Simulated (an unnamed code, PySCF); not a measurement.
Problem. A design asks for dipole moment 0.62 to 0.98 D (CAM-B3LYP/def2-TZVPD, PySCF); atomisation energy De 52 to 77 kcal/mol (CCSD(T)/CBS(def2-TZVPPD,def2-QZVPPD), the unnamed code). Which of the computed substances qualify?

Solution. One answer among several that fit: 

```csv
substance,dipole moment,atomisation energy De,conditions
"ClSe (SMILES Cl[Se], multiplicity 2)",0.79 D,63.3 kcal/mol,"gas phase, geometry B3LYP-D3(BJ)/def2-TZVP; geometry B3LYP-D3(BJ)/def2-TZVP (unnamed code). Frozen core, no spin-orbit coupling"
```

Stability and synthesis are not judged here.
